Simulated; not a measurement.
BaHfO3 (cubic perovskite, space group No. 221) at seven volumes, plane-wave PAW HSE06, scaled uniformly. One row is withheld.

```
V (Å³/atom)  P (GPa)
-----------  -------
13.243         19.66
13.680         12.03
14.116          5.53
14.553          0.00
14.989         -4.70
15.426             ?
15.863        -12.12
```

### Question
Fit the shown pressures and predict the withheld one.

### Answer
P = (3/2)B₀(x^(7/2) − x^(5/2))[1 + (3/4)(B′ − 4)(x − 1)] with x = (V₀/V)^(2/3). Least squares on the six rows gives V₀ = 14.553 Å³/atom, B₀ = 170 GPa, B′ = 4.35. At V = 15.426, x = 0.9619 and P = -8.73 GPa. The run itself gave -8.70 GPa.

Space group Pm-3m (cubic perovskite). The HSE06 relaxation kept the symmetry of its start. No spin polarisation was allowed. Scalar-relativistic: spin–orbit coupling is off unless named, which matters more the heavier the elements.

Potentials: the later of the program's two PAW sets.
